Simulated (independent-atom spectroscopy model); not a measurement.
**X-ray reflectivity of GaAs / CeO₂ / TiSi₂ / IrO₂ / SrTiO₃**

Model calculation of the specular X-ray reflectivity by Parratt recursion with Névot-Croce roughness and Henke factors; no beam divergence or background; θ is the grazing angle of incidence, not 2θ. Photon energy 8047.8 eV; layers from the top.

| layer | density (g/cm³) | thickness (nm) | roughness of its top (nm) |
| --- | --- | --- | --- |
| GaAs | 4.6 | 1.68 | 0.43 |
| CeO₂ | 6.35 | 1.97 | 0.56 |
| TiSi₂ | 3.48 | 7.43 | 0.66 |
| IrO₂ | 11.07 | 24.8 | 0.7 |
| SrTiO₃ | 5.12 | substrate | 0.96 |

(θ (°), log₁₀ R): (0.080, -0.02), (0.110, -0.03), (0.140, -0.03), (0.170, -0.04), (0.200, -0.06), (0.230, -0.07), (0.260, -0.10), (0.290, -0.14), (0.320, -0.22), (0.350, -0.39), (0.380, -0.52), (0.410, -0.39), (0.440, -0.48), (0.470, -0.83), (0.500, -0.80), (0.530, -1.19), (0.560, -1.56), (0.590, -1.54), (0.620, -2.04), (0.650, -5.80), (0.680, -2.77), (0.710, -3.44), (0.740, -2.56), (0.770, -2.12), (0.800, -2.16), (0.830, -2.42), (0.860, -2.38), (0.890, -2.26), (0.920, -2.39), (0.950, -2.80), (0.980, -3.17), (1.010, -3.17), (1.040, -3.39), (1.070, -4.08), (1.100, -4.15), (1.130, -3.98), (1.160, -4.20), (1.190, -3.86), (1.220, -3.54), (1.250, -3.54), (1.280, -3.82), (1.310, -4.20), (1.340, -4.26), (1.370, -4.34), (1.400, -4.64), (1.430, -4.78), (1.460, -4.69), (1.490, -4.67), (1.520, -4.46), (1.550, -4.22)

The reflectivity stays below one half from 0.35° on. Away from its ends the grid shows 9 minima deeper than 0.02 in log₁₀ R, and log₁₀ R is -4.2 at 1.55°.
